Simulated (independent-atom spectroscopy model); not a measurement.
**X-ray fluorescence of Li₃Ni₂SnO₆**

Material: Li₃Ni₂SnO₆, density 5.021 g/cm³ (from a DFT-relaxed cell). Simulated primary fluorescence of a thick homogeneous sample (Sherman equation, xraylib cascade cross sections); no secondary enhancement or detector response. Only a fixed set of main lines is modelled (Kα, Kβ; from Sc Lℓ, Lη, Lα, Lβ1-4,6,15, Lγ1-3; from Gd Mα and Mβ, which are rough), and Siegbahn partners within 80 eV are merged at their weighted mean. Lines under 1 keV or 0.3 % are left out.

Conditions: 15 keV photons, incidence 45°, take-off 45° from the surface.

```
energy (keV)  assignment  relative intensity  depth (μm)
       3.443    Sn Lα1,2                 2.2         3.6
       3.663      Sn Lβ1                 1.2         4.2
       3.734    Sn Lβ3,4                0.94         4.4
       3.905   Sn Lβ2,15                0.35         4.9
       7.472    Ni Kα1,2               100.0         8.6
       8.265    Ni Kβ1,3                16.5          10
```

The depth is the 1/e sampling depth of each line in this geometry.

**Question.** How do the shares of the listed intensity compare with the atomic fractions?

**Answer.** Ni: 96.1 % of the intensity, 16.7 % of the atoms; Sn: 3.9 % of the intensity, 8.3 % of the atoms. Excitation, fluorescence yield and absorption in the matrix differ from line to line. No peak is listed for Li, O (not excited, outside the range or under the cut).
